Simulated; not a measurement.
hypothetical HfS$_{2}$ (rutile)

```
CELL_PARAMETERS angstrom
      6.02373     0.00000     0.00000
      0.00000     6.02373     0.00000
      0.00000     0.00000     3.65201
ATOMIC_POSITIONS crystal
  Hf 0.00000 0.00000 0.00000
  Hf 0.50000 0.50000 0.50000
  S  0.30105 0.30105 0.00000
  S  0.80105 0.19895 0.50000
  S  0.19895 0.80105 0.50000
  S  0.69895 0.69895 0.00000
```

The slice is a (010) plane (indices of the conventional cell) through the point (0.301, 0.301, 0.000) (fractional), spanned by u = [001] and v = [100] in vectors of this cell: u (3.65 Å) and v (6.02 Å, at 90° to u). It covers one period; positions are fractions (u, v).

All values below come from PBEsol (plane waves to 420 eV, PAW, scalar-relativistic). k mesh 6×6×9. Near the nuclei the fields are pseudised (PAW); where an atom keeps semicore shells as valence, they peak there. HfS2 is run without spin polarisation. HfS2 was placed on the rutile prototype; in this space group it isn't among the measured cells at hand, so it is a hypothetical phase, unless it forms under other conditions; the measured ambient cells at hand have space group No. 164. HfS2 was relaxed with its symmetry unable to fall. Spin-orbit coupling is left out, though Hf is heavy.

Question: Predict the map of the electron localisation function (ELF) on the slice.

Answer: 
```
|xxx%@@%*:  :*%@@%xx|
|xx#@@%#+:  :+#%@@#x|
|%%@@@%*=.  .=*%@@@%|
|@@@@%#+:    :+#%@@@|
|@@@%#+-.    .-+#%@@|
|@%%#+:.      .:+#%%|
|##*=:.        .:=*#|
|=-:..   ....   ..:-|
|...  .:-====-:.  ..|
|   ..-=*####*=-..  |
|   .-+#%%%%%%#+-.  |
|  .-+#%@@@@@@%#+-. |
|  .=#%@@@@@@@@%#=. |
|  :+#%@@@@@@@@%#+: |
|  :+#%@@@@@@@@%#+: |
|  :+#%@@@@@@@@%#+: |
|  .=#%@@@@@@@@%#=. |
|  .-*%@@@@@@@@%*-. |
|   :+#%@@@@@@%#+:  |
|   .-*#%@@@@%#*-.  |
|    :=+##%%##+=:   |
|    .:-======-:.   |
|...  ....::....  ..|
|=--:.          .:--|
|***=-.        .-=**|
|%%%#+-.      .-+#%%|
|@@@@%+:.    .:+%@@@|
|@@@@@#=.    .=#@@@@|
|#%@@@%*-.  .-*%@@@%|
|xx%@@@%=.  .=%@@@%x|
|xxx%@@%+:  :+%@@%xx|
|xxx%@@%*:..:*%@@%xx|
```
Scale: ten equal steps from 0.03 (start of ' ') to 0.89 (end of '@'), in the order ' .:-=+*#%@'. Values: electron localisation function (ELF). The map has 19 points along u (one character each, u = 0 at the left) and 32 along v (v = 0 in the bottom row). Points within 0.5 Å of a nucleus are blanked (x), as the pseudised field means little there.
